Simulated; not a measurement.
MgF2 (rutile, P4_2/mnm) at seven volumes, DFT-LDA with PAW potentials, shape and atoms relaxed at each. One row is withheld.

```json
[
 {"V (Å³/atom)": "9.492", "P (GPa)": "12.96", "gap on the k-mesh (eV)": "7.77"},
 {"V (Å³/atom)": "9.805", "P (GPa)": "7.91", "gap on the k-mesh (eV)": "7.53"},
 {"V (Å³/atom)": "10.118", "P (GPa)": "?", "gap on the k-mesh (eV)": "?"},
 {"V (Å³/atom)": "10.431", "P (GPa)": "-0.01", "gap on the k-mesh (eV)": "7.08"},
 {"V (Å³/atom)": "10.744", "P (GPa)": "-3.09", "gap on the k-mesh (eV)": "6.88"},
 {"V (Å³/atom)": "11.056", "P (GPa)": "-5.69", "gap on the k-mesh (eV)": "6.69"},
 {"V (Å³/atom)": "11.369", "P (GPa)": "-7.88", "gap on the k-mesh (eV)": "6.51"}
]
```

Fit the shown pressures and predict the withheld one.

Third-order Birch–Murnaghan: P = (3/2)B₀(x^(7/2) − x^(5/2))[1 + (3/4)(B′ − 4)(x − 1)] with x = (V₀/V)^(2/3). Least squares on the six rows gives V₀ = 10.430 Å³/atom, B₀ = 111.1 GPa, B′ = 4.52. At V = 10.118, x = 1.0205 and P = 3.61 GPa. The run itself gave 3.62 GPa.

Do the same for the gap.

A parabola in y = ln(V/V₀) gives E_g = 7.08 + (-7.0)y + (4)y² eV; at y = -0.0304 that is 7.30 eV. The run gave 7.30 eV.

Symmetry was held in the LDA relaxation.

Potentials: the earlier of the program's two PAW sets. The files were generated under PBE; for other functionals the program regenerates the frozen cores, and for LDA and PBEsol the local potential too.
